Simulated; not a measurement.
# How far is this BaReTe₂ from the hull?

Theory: DFT PBE, scalar-relativistic, plane waves, PAW. All cells share a 420 eV cutoff and Γ-centred k meshes spaced at most about 0.3 Å⁻¹ (about 0.25 or finer for metals, 2π included). No spin polarisation.

Formation energies are uncorrected and refer to the elements' standard structures at the same level.

All energies are static (0 K, no zero-point motion). Spin–orbit coupling, which can matter for Re and Te, is left out. The reference form of Te is held partly by dispersion forces, which this level lacks.

The competitors are the elements and 3 reference phases of this chemical system (from databases or known types: BaTe, BaTe2, BaTe3), relaxed at the same level; some compounds that the Crystallography Open Database lists (Re2Te5) aren't among them, so the margin is a lower bound.

The candidate was reached from: Ba between sheets of the Te2Mo type, stage 1.

```
Ba Re Te
1.0
     4.09220    0.00000    0.00000
    -2.04610    3.54395    0.00000
     0.00000    0.00000    8.02321
Ba Re Te
1 1 2
Direct
  0.00000 0.00000 0.50000
  0.33333 0.66667 0.00000
  0.66667 0.33333 0.18645
  0.66667 0.33333 0.81355
```

Q: Is it stable, and against what?

A: Not stable. Its formation energy is 0.094 eV/atom. The lowest competing mixture at this composition is this:

```tsv
phase	space group	source	share of atoms	ΔE_f (eV/atom)
Re	-	element	0.2500	-0.0017
Te	-	element	0.2500	0.000
BaTe	Fm-3m (No. 225)	COD	0.5000	-1.820
```

The lowest database cell of Re (-0.0017) lies slightly below the reference, hence the non-zero entry.

The mixture lies at -0.910 eV/atom, and the candidate lies at least 1.00 eV/atom above it. The candidate matches no cell in the subsets of the Crystallography Open Database and the Materials Project at hand. The margin is far too high for a likely synthesis. It holds Te–Te pairs (shortest 2.99 Å).
